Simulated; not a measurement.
TaO3:
```xyz
4
Lattice="3.9275 0.0000 0.0000 0.0000 3.9275 0.0000 0.0000 0.0000 3.9275" Properties=species:S:1:pos:R:3 pbc="T T T"
Ta     1.9637     1.9637     1.9637
O      0.0000     1.9637     1.9637
O      1.9637     0.0000     1.9637
O      1.9637     1.9637     0.0000
```
The run is spin-polarised; directions of the spins, atom by atom: ↓ ↑ ↑ ↑ (the moment on Ta is small).

Relaxed with r²SCAN. Special points in fractions of this cell's reciprocal vectors: Γ (0.000, 0.000, 0.000); X (0.000, 0.500, 0.000); M (0.500, 0.500, 0.000); R (0.500, 0.500, 0.500).

List the band energies nearest the Fermi level at these points for the unnamed program at the r²SCAN level (PAW).

In eV from the Fermi level; about four levels below and three above (degenerate sets whole), none deeper than 8.9 eV; points with the same levels are listed once.

```
k                                  below           above
---  -----------------------------------  --------------
Γ ↑  -1.33 -1.33 -1.33 -0.96 -0.96 -0.96  3.46 3.46 3.46
X ↑        -2.26 -2.26 -1.55 -1.05 -1.05  3.53 5.97 5.97
M ↑              -1.91 -1.91 -1.71 -0.36  6.01 6.01 7.50
R ↑  -4.49 -4.49 -4.49 -0.35 -0.35 -0.35  7.54 7.54 7.54
Γ ↓  -0.31 -0.31 -0.31 -0.27 -0.27 -0.27  3.29 3.29 3.29
X ↓              -1.51 -0.58 -0.26 -0.26  3.36 6.19 6.19
M ↓        -2.05 -2.05 -1.40 -0.99 -0.99  0.76 6.22 6.22
R ↓              -5.30 -3.91 -3.91 -3.91  0.77 0.77 0.77
```

Space group Pm-3m (ReO3 type). The workflow started from a Materials Project entry (that database holds measured and hypothetical structures alike); the Crystallography Open Database copy checked does not list it. Its standing as an ambient phase is unchecked. Symmetry was held in the r²SCAN relaxation; its stability against distortions is not shown here. Spin order of the final state: ferrimagnetic, the only order run, not a proven ground state. The moments sit mainly on the three O atoms, and orders that need a larger cell were not within reach. Other orbital occupations within this spin state were not tried. No Hubbard U is applied. Spin–orbit coupling is left out wherever it is not named.

Potentials: the later of the program's two PAW sets.
